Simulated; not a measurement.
## HfN, first-principles data

HfN:
```cif
data_HfN
_chemical_formula_sum 'Hf1 N1'
_space_group_name_H-M_alt 'P 1'
_space_group_IT_number 1
_cell_length_a 2.79096
_cell_length_b 2.79096
_cell_length_c 2.79096
_cell_angle_alpha 90.000
_cell_angle_beta 90.000
_cell_angle_gamma 90.000
loop_
_space_group_symop_operation_xyz
  'x, y, z'
loop_
_atom_site_label
_atom_site_type_symbol
_atom_site_fract_x
_atom_site_fract_y
_atom_site_fract_z
_atom_site_occupancy
Hf1 Hf 0.00000 0.00000 0.00000 1
N1 N 0.50000 0.50000 0.50000 1
```

Space group Pm-3m (No. 221), CsCl type; conventional cell a = 2.791 Å, b = 2.791 Å, c = 2.791 Å, α = 90.00°, β = 90.00°, γ = 90.00°.

Method: the unnamed program at the PBEsol level (PAW). Structure relaxed to zero pressure with the same functional. Other levels are named where they apply.

Cell and energy:

```yaml
volume_per_atom: 10.87 Å³
density: 14.70 g/cm³
Formation energy from the elements (no fitted shifts): -0.89 eV/atom
```

Electronic structure:

```yaml
electronic_character: metallic (no gap)
Density of states at the Fermi level: 0.52 states/eV per atom (mean over ±0.08 eV)
```

Mechanics:

```yaml
Bulk modulus (Birch–Murnaghan fit): 256 GPa
Pressure derivative B′: 4.3
Elastic constants (relaxed ions, GPa): C11 = 597, C12 = 86.7, C44 = 31.1
mechanical_stability: stable (all eigenvalues of C positive)
hill_bulk_and_shear_moduli: 257 and 84.3 GPa
Young's modulus: 228 GPa
Poisson's ratio: 0.35
debye_temperature_from_the_elastic_constants: 362 K
```

Phonons:

```yaml
highest_zone_centre_frequency: 265 cm⁻¹
zone_centre_stability: no imaginary mode at Γ
```

The cell is a constructed one: a structure type filled with these elements; neither database checked (COD, Materials Project) lists it. It is not the phase usual at ambient conditions (space group No. 225). The cell was relaxed with PBEsol under the symmetry of its start. No spin polarisation was allowed. With an odd number of electrons in the cell and no spin polarisation, the count alone makes it a metal. As this level gives no gap, shear constants depend on the k-mesh and smearing (Fermi–Dirac, 0.1 eV here). As this level gives no gap, phonon frequencies hold no LO–TO term and depend on the k-mesh and smearing (Fermi–Dirac, 0.1 eV here). The references are the lowest solids computed at this level, not always the standard phases (solids in place of the gases). Spin–orbit coupling is left out wherever it is not named.

Potentials: the later of the program's two PAW sets.
